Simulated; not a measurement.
## NaGa₄ on a mismatched substrate

Theory: DFT r2SCAN, scalar-relativistic, plane waves, PAW. Run with 500 eV cutoff, 8×8×4 k-mesh, Gaussian smearing of 0.10 eV, no spin polarisation.

Reference structure (relaxed):

```
CELL_PARAMETERS angstrom
4.19057 0.00000 0.00000
0.00000 4.19057 0.00000
0.00000 0.00000 11.14395
ATOMIC_POSITIONS crystal
Na 0.00000 0.00000 0.00000
Na 0.50000 0.50000 0.50000
Ga 0.00000 0.00000 0.38928
Ga 0.50000 0.50000 0.11072
Ga 0.00000 0.50000 0.25000
Ga 0.50000 0.00000 0.25000
Ga 0.50000 0.50000 0.88928
Ga 0.00000 0.00000 0.61072
Ga 0.50000 0.00000 0.75000
Ga 0.00000 0.50000 0.75000
```

The a-b plane is strained alike in both directions, as on a substrate, while c and the atoms relax within the symmetry that the strain leaves. Stress is positive in compression; energies are free energies at the smearing used, per atom. In a metal the modulus and the response of c depend on the k mesh and the smearing, and in simple metals such as Al they can be off by tens of per cent.

```
strain (%) c (Å)  σ in plane (GPa)  ΔE (meV/atom)
      -2.0  11.2296              2.43           5.70
      +0.0  11.1440              0.06           0.00
      +2.0  11.0433             -1.78           4.18
```

Q: Get the biaxial modulus twice, from the stresses and from the energies of the innermost pair.

A: From stress: M = −Δσ/Δε = (2.43 − (-1.78)) / 0.040 = 105 GPa. Two in-plane directions each store σε/2, so the energy density is Mε²: M = (mean ΔE)/(V ε²) = 4.94 meV / (19.570 Å³ × 0.020²) × 0.16022 GPa Å³/meV = 101 GPa. The two differ by 4 %: energies of a few meV carry noise.

Q: How does c respond, and up to what thickness can a film with 1 % or 2 % misfit stay coherent on a thick substrate?

A: c answers with ε_c = −0.42 ε. In an isotropic solid that ratio is 2ν/(1 − ν), so ν = r/(2 + r) = 0.17. A film of thickness h stores Mε²h per area, 10.5 mJ/m² per nm at 1 %. The Matthews–Blakeslee balance for pure edge misfit dislocations, h = b/(8πf(1 + ν)) × (ln(h/b) + 1), with b taken as the in-plane vector a = 4.19 Å, solved by iteration, gives 4.9 nm at f = 1 % and 1.7 nm at 2 %. This is an isotropic estimate in which the moduli cancel; the real Burgers vector, glide system, anisotropy and slow kinetics can shift it by a factor of a few, mostly upward.

Wall times with 10 atoms in the input, where recorded: r2SCAN single point, 70 s on one thread of Arm Neoverse V2; r2SCAN cell relaxation (2 runs), 6.7 min each on one thread of Arm Neoverse V1. Launch command: `dft run input.yaml --threads 1 --pin off --max-ram 2560MiB --backend cpu --events-out ev --progress --plain --runs-dir out`. The times give a sense of scale, and aren't a controlled comparison. The hosts were shared, so the times are rough. The program was a development build.
